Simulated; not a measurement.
Nb structure problem

This cell was written in a non-standard basis with a shifted origin.

```yaml
crystal:
  lattice:
    - [0.00000, 5.90373, 0.00000]
    - [-2.95186, 0.00000, -2.95186]
    - [0.00000, 0.00000, 5.90373]
  atoms:
    - { symbol: Nb, position: [0.80597, 0.67166, 0.52789] }
    - { symbol: Nb, position: [0.55597, 0.17166, 0.52789] }
    - { symbol: Nb, position: [0.05597, 0.17166, 0.02789] }
    - { symbol: Nb, position: [0.30597, 0.67166, 0.02789] }
```

What is the symmetry of this crystal? Give space group, standard cell and sites.

Cubic, point group m-3m, Pearson symbol cF8, diamond structure; the primitive cell holds 2 atoms. Sites, in one of the equivalent choices of origin:

Space group Fd-3m, origin choice 1 (No. 227); a = b = c = 5.904 Å, α = β = γ = 90.00°

```json
[
 {"atom": "Nb", "site": "8a", "symmetry": "-43m", "x": "0.0000", "y": "0.0000", "z": "0.0000"}
]
```

Relaxed structure: PBE, not spin-polarised, no dispersion term. These elements were put into this structure type; it need not be a real phase. Analysis: spglib and pymatgen, 0.01 Å.
